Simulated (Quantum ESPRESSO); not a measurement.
```
CELL_PARAMETERS angstrom
      3.18023    -3.42979     0.00000
      3.18023     3.42979     0.00000
      0.00000     0.00000     6.21148
ATOMIC_POSITIONS crystal
  Li 0.57888 0.42112 0.75000
  Li 0.42112 0.57888 0.25000
  Ga 0.17775 0.82225 0.75000
  Ga 0.82225 0.17775 0.25000
  H  0.32564 0.67436 0.54864
  H  0.67436 0.32564 0.45136
  H  0.67436 0.32564 0.04864
  H  0.32564 0.67436 0.95136
  H  0.84168 0.75320 0.75000
  H  0.15832 0.24680 0.25000
  H  0.75320 0.84168 0.25000
  H  0.24680 0.15832 0.75000
```
The cell was made here from a computed Materials Project entry: strained by +2 % along the third axis of the standard frame and by -1 % across it, atoms relaxed (PBE without dispersion, pw.x of a modified build of Quantum ESPRESSO, symmetry kept). The parent is LiGaH4 in Cmcm; whether this form has been observed was not checked. Stability against distortions was not tested.

A lattice sum over point charges, one formal value an element (Li +1, Ga +3, H -1), with no Sternheimer factor, costs far less than a self-consistent run. Taken along the main axis of each site's self-consistent tensor, it gives:

```csv
site,"V along that axis, point charges (a.u.)"
"Ga (atoms 3, 4)",0.017
"H1 (atoms 5, 6, 7, 8)",0.204
"H2 (atoms 9, 10, 11, 12)",0.216
```

### Question
How do the values of the PAW reconstruction of the field gradient on a scalar-relativistic PBE ground state (Quantum ESPRESSO, JTH datasets) compare?

### Answer
```
site  Vzz, PAW (a.u.)  PAW over point charges
----  ---------------  ----------------------
Ga              0.398                      23
H1              0.109                     0.5
H2              0.117                     0.5
```
  Cores are frozen. Against all-electron runs on small test molecules, this scheme's |Vzz| missed by −8 % on Ga, −3 to +1 % on H.
